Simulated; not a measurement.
**Ba₃Al₃N₅: field gradients at two levels of theory**

Cell: a Materials Project structure (computed, not necessarily an observed phase), taken as it stands.

Space group P-1 (No. 2); a = 5.9497, b = 7.6352, c = 8.8767 Å, α = 108.79°, β = 100.95°, γ = 96.57°.

```csv
site,Wyckoff,site symmetry,x,y,z
Ba1,2i,1,0.8108,0.4271,0.6099
Ba3,2i,1,0.6661,0.8570,0.8802
Ba5,2i,1,0.6611,0.6608,0.2159
Al7,2i,1,0.9162,0.3198,0.9772
Al9,2i,1,0.6980,0.9702,0.5798
Al11,2i,1,0.0989,0.8920,0.7076
N13,2i,1,0.9359,0.1114,0.7808
N15,2i,1,0.8213,0.7444,0.5444
N17,2i,1,0.7811,0.5160,0.9219
N19,2i,1,0.3694,0.9520,0.6100
N21,2i,1,0.1869,0.7821,0.8699
```

One atom of each set is listed.

First run. Method: Kohn–Sham DFT, PBE, plane waves and PAW, scalar-relativistic, 420 eV cutoff, Γ-centred 5×4×4 k-points, Fermi–Dirac smearing 0.02 eV.

```csv
site,V_zz (10²¹ V/m²),η
Ba1,22.1,0.71
Ba3,13.59,0.62
Ba5,-23.0,0.97
Al7,-1.52,0.35
Al9,1.99,0.88
Al11,-1.65,0.76
N13,-2.41,0.63
N15,2.04,0.35
N17,1.97,0.34
N19,1.80,0.93
N21,-1.59,0.40
```

Second run. The same atoms and settings, except that the functional is r2SCAN and the cutoff is 500 eV.

Task: What does the second run give?

Result: 

```json
{"site": "Ba1", "V_zz": "22.5", "η": "0.73", "change of V_zz": "+0.44"}
{"site": "Ba3", "V_zz": "13.94", "η": "0.60", "change of V_zz": "+0.35"}
{"site": "Ba5", "V_zz": "-23.7", "η": "0.98", "change of V_zz": "-0.67"}
{"site": "Al7", "V_zz": "-1.52", "η": "0.35", "change of V_zz": "0.00"}
{"site": "Al9", "V_zz": "1.97", "η": "0.88", "change of V_zz": "-0.02"}
{"site": "Al11", "V_zz": "-1.67", "η": "0.76", "change of V_zz": "-0.02"}
{"site": "N13", "V_zz": "-2.53", "η": "0.65", "change of V_zz": "-0.12"}
{"site": "N15", "V_zz": "2.16", "η": "0.32", "change of V_zz": "+0.12"}
{"site": "N17", "V_zz": "2.02", "η": "0.33", "change of V_zz": "+0.05"}
{"site": "N19", "V_zz": "1.85", "η": "0.94", "change of V_zz": "+0.05"}
{"site": "N21", "V_zz": "-1.67", "η": "0.36", "change of V_zz": "-0.08"}
```

The largest change of V_zz is on Ba5, from -23.0 to -23.7. In per cent, |V_zz| changes by +2 to +3 on Ba, -1 to +1 on Al, +3 to +6 on N (all sites that start above 0.5).

Without spin–orbit coupling (the program notes it for Ba) the gradients can shift by some per cent, and by up to a factor of two, as the program warns.
For the second run: With these PAW files V_zz is typically within 2 to 3 % of all-electron values, but misses above 10 % occur on Al.

Of two timed runs behind this (inputs of 22 atoms), the shorter needed 1.9 min of wall time and the longer 3.3 min, on 2 threads of Arm Neoverse V1. Launch command: `dft run input.yaml --threads 2 --pin off --max-ram 5120MiB --backend cpu --events-out ev --progress --plain --runs-dir out`. The hosts were shared, and the program was a development build.
